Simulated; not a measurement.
AlRu:
```xyz
4
Lattice="1.4741 -4.5425 0.0000 1.4741 4.5425 0.0000 0.0000 0.0000 4.0888" Properties=species:S:1:pos:R:3 pbc="T T T"
Al     1.4741    -0.8440     1.0222
Ru     1.4741    -3.3008     1.0222
Al     1.4741     0.8440     3.0666
Ru     1.4741     3.3008     3.0666
```

Relaxed with PBEsol. Special points in fractions of this cell's reciprocal vectors: Γ (0.000, 0.000, 0.000); Y (-0.500, 0.500, 0.000); C0 (-0.276, 0.724, 0.000); Σ0 (0.276, 0.276, 0.000); Z (0.000, 0.000, 0.500); A0 (0.276, 0.276, 0.500); E0 (-0.276, 0.724, 0.500); T (-0.500, 0.500, 0.500); S (0.000, 0.500, 0.000); R (0.000, 0.500, 0.500).

Task: List the band energies nearest the Fermi level at these points for DFT-PBEsol with PAW potentials.

Result: In eV from the Fermi level; about four levels below and three above (degenerate sets whole), none deeper than 8.9 eV; points with the same levels are listed once.

```csv
k,below,above
Γ,-0.73 -0.57 -0.55 -0.49,0.24 3.04 5.76
Y,-1.91 -1.17 -1.13 -0.11,0.13 3.30 3.52
C0,-1.82 -1.37 -1.29 -0.09,1.13 2.27 5.11
Z,-1.59 -1.59 -1.52 -1.52,0.19 0.19 2.56 2.56
A0,-1.87 -1.87 -1.16 -1.16,0.49 0.49 2.17 2.17
T,-0.92 -0.92 -0.53 -0.53,1.01 1.01 7.71 7.71
S,-2.09 -1.73 -0.16 -0.03,1.28 2.21 4.59
R,-2.03 -2.03 -1.13 -1.13,0.71 0.71 2.62 2.62
```

Space group Cmcm. The start of the workflow was typed in or built on a structure type; neither database checked (COD, Materials Project) lists it. COD files the formula under space group No. 221. Its standing as an ambient phase is unchecked. The cell was relaxed with PBEsol under the symmetry of its start; whether a distortion lowers the energy is not shown. No spin polarisation was allowed. Spin–orbit coupling is left out wherever it is not named.

Potentials: the earlier of the program's two PAW sets. The files were generated under PBE; for other functionals the program regenerates the frozen cores, and for LDA and PBEsol the local potential too.
